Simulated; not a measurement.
Input file:

```yaml
crystal:
  lattice:
    - [4.2846880109, 0.0, 0.0]
    - [0.0, 4.2846880109, 0.0]
    - [0.0, 0.0, 3.9927470831]
  atoms:
    - { symbol: Ti, position: [0.5, 0.5, 0.0], spin: 1.27 }
    - { symbol: Ti, position: [0.0, 0.5, 0.5], spin: -0.66 }
    - { symbol: Ti, position: [0.5, 0.0, 0.5], spin: -0.66 }
    - { symbol: O, position: [0.0, 0.5, 0.0] }
    - { symbol: O, position: [0.5, 0.0, 0.0] }
    - { symbol: O, position: [0.0, 0.0, 0.5] }
basis:
  ecutwfc: 420
kpoints:
  mp_grid: { grid: [8, 8, 10] }
hamiltonian:
  xc: pbe
  hubbard: { sites: [{ species: Ti, l: d, u_eff: 4.0 }] }
scf:
  occupations: { method: gaussian, width: 0.02 }
output:
  forces: true
  stress: true
  eigenvalues: true
  populations: true
magnetization:
  spin_polarized: true
relax:
  adjacent_minimum: "off"
  f_tol: 0.01
  max_steps: 30
  cell: { stress_tol: 0.1, fix: [volume] }
```

Command:
```bash
dft run input.yaml --threads 1 --pin off --max-ram 2560MiB --backend cpu --events-out ev --progress --plain --runs-dir out
```

These are results of DFT PBE+U, scalar-relativistic, plane waves, PAW, not measurements.

Part of what the program printed, abridged (final results; tables in files aren't shown):

```
SCF 4 converged in 6 iterations: F = -9198.255687 eV  dr2 = 8.86e-11
SCF converged after 6 iterations
Magnetization: 0.0000 μB (27.0000 up, 27.0000 down)
Absolute magnetization: 3.4810 μB (∫|ρ↑−ρ↓|, with the PAW one-centre terms)
Spin contamination: 1.8375 ħ² per cell (⟨S²⟩ above its minimum at these occupations)
Per-site moments (μB) at R_I (Å): [(1.12735724, 0.88241133), (-0.58808871, 0.82594270), (-0.58808871, 0.82594270), (-0.00213232, 0.82594270), (-0.00213232, 0.82594270), (-0.00515608, 0.88241133)]
Free energy (F): -9198.255687 eV
Harris-Foulkes:  -9198.255687 eV  (|F-HF|=2.18e-11)
Internal energy: -9198.255687 eV  (E = F + TS)
E sigma→0 (E₀):  -9198.255687 eV
Fermi energy:    12.114704 eV
--- Per-component energies (eV) ---
  E_band       = -509.220723
  E_kinetic    = 1344.003305
  E_local      = -3514.505102  (includes V_loc(G=0)·N_el)
  E_nonlocal   = 168.242727
  E_hartree    = 1381.089788
  E_xc         = -515.028056
  E_vxc        = -649.860085  (∫ρ·V_xc dr)
  E_hubbard    = 7.184303  (on-site DFT+U / exact-exchange correction)
  E_vhub       = -0.861265  (the Hubbard potential's part of the band-sum identity)
  E_paw        = -3617.051800  (= ΣΔE_a)
  E_vpaw       = -618.427590  (= ΣTr[D̂ρ^β])
  E_aug_tail   = 0.007681  (compensation charges beyond the density's cutoff)
  E_ewald      = -4452.198532
  E_smearing   =  0.000000  (= −TS)
--- Forces (eV/Å), atoms counted from 1 ---
  atom   1  Ti     0.00000000     0.00000000     0.00000000
  atom   2  Ti     0.00000000     0.00000000     0.00000000
  atom   3  Ti     0.00000000     0.00000000     0.00000000
  atom   4  O      0.00000000     0.00000000     0.00000000
  atom   5  O      0.00000000     0.00000000     0.00000000
  atom   6  O      0.00000000     0.00000000     0.00000000
--- Stress (GPa, compression-positive) ---
        4.742867       0.000000       0.000000
        0.000000       4.742867       0.000000
        0.000000       0.000000       4.780486
  P = ⅓ Tr σ = 4.7554 GPa (47.554 kbar)
--- Band table (eV; the first three rows and the last of 180) ---
  k-point 0 ↑: bands = ["-45.6691", "-45.4777", "-45.4408", "-22.5710", "-22.4717", "-22.0811", "-22.0811", "-21.7861", "-21.4194", "-21.4194", "-21.2283", "-21.2283", "-7.4361", "-6.8273", "-5.8265", "6.8732", "6.8732", "7.0851", "8.0572", "8.3214", "8.4229", "8.4229", "9.5186", "9.5186", "9.5931", "9.5931", "9.9644", "12.7208", "14.2719", "14.2719", "14.3564", "14.7863", "15.0250", "15.1007", "15.1007"]
  k-point 1 ↑: bands = ["-45.6678", "-45.4792", "-45.4413", "-22.5717", "-22.4766", "-22.0768", "-22.0768", "-21.7924", "-21.4230", "-21.4230", "-21.2291", "-21.2291", "-7.3845", "-6.7835", "-5.8318", "6.8691", "6.8691", "6.9036", "7.8268", "8.3842", "8.3842", "8.4164", "9.3533", "9.3533", "9.7401", "9.7401", "9.8640", "12.7666", "14.3564", "14.3564", "14.3990", "14.8438", "14.9602", "15.0982", "15.0982"]
  k-point 2 ↑: bands = ["-45.6644", "-45.4833", "-45.4428", "-22.5736", "-22.4893", "-22.0651", "-22.0651", "-21.8088", "-21.4329", "-21.4329", "-21.2311", "-21.2311", "-7.2441", "-6.6663", "-5.8492", "6.4536", "6.8560", "6.8560", "7.2743", "8.3076", "8.3076", "8.6593", "9.1209", "9.1209", "9.6516", "9.9115", "9.9115", "12.9009", "14.4943", "14.5390", "14.5390", "14.7768", "14.8425", "15.1384", "15.1384"]
  k-point 89 ↓: bands = ["-46.1909", "-46.1909", "-44.3252", "-22.7369", "-22.7369", "-22.5465", "-22.5024", "-22.2160", "-22.2110", "-20.9556", "-20.9556", "-20.0296", "-6.3351", "-6.3351", "-5.4754", "5.3215", "5.3215", "5.5102", "5.9082", "6.5232", "6.5232", "6.5927", "9.1335", "10.3101", "10.4664", "10.4664", "11.9313", "13.1480", "13.6368", "13.6368", "15.1943", "15.3235", "15.3719", "16.1886", "16.8763"]
Occupation matrices written to <dir>
--- Relaxed structure (3 steps of the walk, 3 accepted, 1 SCFs on fresh bases) ---
  F+E_penalty+E_count = -9198.25568735 eV   max|allowed force component| = 4.733e-30 eV/Å   (the final SCF, on the basis selected at the relaxed cell)
  cell:  # Å, volume = 73.3011 Å³
    - [4.27835800, 0.0, 0.0]
    - [0.0, 4.27835800, 0.0]
    - [0.0, 0.0, 4.00457069]
  atoms:
    - { symbol: Ti, position: [0.5, 0.5, 0.0] }
    - { symbol: Ti, position: [0.0, 0.5, 0.49999999] }
    - { symbol: Ti, position: [0.5, 0.0, 0.49999999] }
    - { symbol: O, position: [0.0, 0.5, 0.0] }
    - { symbol: O, position: [0.5, 0.0, 0.0] }
    - { symbol: O, position: [0.0, 0.0, 0.49999999] }
--- Löwdin populations: 6 sites ---
  site symbol q [e]    m [muB]
     0     Ti     11.2093     1.7158
     1     Ti     11.0096    -0.8640
     2     Ti     11.0096    -0.8640
     3      O      6.7936    -0.0050
     4      O      6.7936    -0.0050
     5      O      6.8358     0.0044
  spilling = 0.006454 (of n_electrons = 54.000000)
```

The relaxation met its thresholds.

It took 2.8 min on 1 thread of Intel(R) Xeon(R) Platinum 8488C (Sapphire Rapids), on a shared host, peak memory 0.91 GiB.

The state reached may not be the lowest one.